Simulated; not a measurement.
## Is this Li3ZrN2 stable against decomposition?

The calculation used DFT PBE, scalar-relativistic, plane waves, PAW. All cells share a 420 eV cutoff and Γ-centred k meshes spaced at most about 0.3 Å⁻¹ (about 0.25 or finer for metals, 2π included). No spin polarisation.

Energies over the elements count from the elements' standard structures at the same level (N₂ as a molecule), with no fitted energy shifts.

All energies are static (0 K, no zero-point motion).

The competitors are the elements and 7 reference phases of this chemical system (from databases or known types: Li2ZrN2, Li3N, LiZr2N3, Zr2N, Zr3N2, Zr3N4, ZrN), relaxed at the same level; other known phases may be missing.

The candidate was reached from: Mn3CoAs2 type (P-4m2).

```
Li Zr N
1.0
     4.20572    0.00000    0.00000
     0.00000    4.20572    0.00000
     0.00000    0.00000    4.32243
Li Zr N
3 1 2
Direct
  0.00000 0.00000 0.00000
  0.50000 0.00000 0.53488
  0.00000 0.50000 0.46512
  0.50000 0.50000 0.00000
  0.50000 0.00000 0.10077
  0.00000 0.50000 0.89923
```

**Question.** Into what would it decompose?

**Answer.** Its formation energy is -0.686 eV/atom. The lowest competing mixture at this composition is this:

| phase | space group | source | share of atoms | ΔE_f (eV/atom) |
| --- | --- | --- | --- | --- |
| Li | - | element | 0.1667 | -0.0036 |
| Li2ZrN2 | P-3m1 (No. 164) | Materials Project | 0.8333 | -1.135 |

The lowest database cell of Li (-0.0036) lies slightly below the reference, hence the non-zero entry.

The mixture lies at -0.946 eV/atom, and the candidate lies 0.26 eV/atom above it. The candidate matches no cell in the subsets of the Crystallography Open Database and the Materials Project at hand. The margin is far too high for a likely synthesis.
